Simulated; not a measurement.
## Two states of LuMn$_{2}$Ge$_{2}$

```yaml
crystal:
  lattice:
    - [0.00000, 3.97682, 0.00000]
    - [3.97682, 0.00000, 0.00000]
    - [1.98841, 1.98841, -5.29636]
  atoms:
    - { symbol: Ge, position: [0.37500, 0.37500, 0.25000] }
    - { symbol: Ge, position: [0.62500, 0.62500, 0.75000] }
    - { symbol: Mn, position: [0.75000, 0.25000, 0.50000] }
    - { symbol: Mn, position: [0.25000, 0.75000, 0.50000] }
    - { symbol: Lu, position: [0.00000, 0.00000, 0.00000] }
```

The numbers come from plane-wave PAW DFT: PBE0, 420 eV, 5×5×5 Γ-centred k points, fermi-dirac occupations (width 0.1 eV). Nothing was relaxed.

State A: Mn3 up, Mn4 up (collinear spin). State B: Mn3 down, Mn4 up (collinear spin).

Task: Compare the two self-consistent states.

Result: State B is lower by 11.8 meV an atom at zero smearing; in free energy at this smearing B lies -13.0 meV an atom from A.

| state | free energy (meV/atom) | largest moment in a small sphere (μB) | net moment (μB/cell) | gap on mesh (eV) | pressure (GPa) | largest force (eV/Å) |
| --- | --- | --- | --- | --- | --- | --- |
| A | 13.0 | 3.57 | 7.19 | metal | 11.2 | 2.52 |
| B | 0.0 | 3.61 | 0.09 | metal | 11.6 | 2.49 |

Origin: a known structure type with other elements, at an estimated volume, so it need not be a known compound. Caveats: the k mesh is coarse if the cell is a metal; atoms or cell far from equilibrium; the exchange threshold is loose for a stress; the SCF threshold is loose for a stress.

Time and hardware: of two timed runs behind this (inputs of 5 atoms), the shorter took 7.8 min of wall time and the longer 8.4 min, on 2 threads (processor not recorded). The program was a development build.
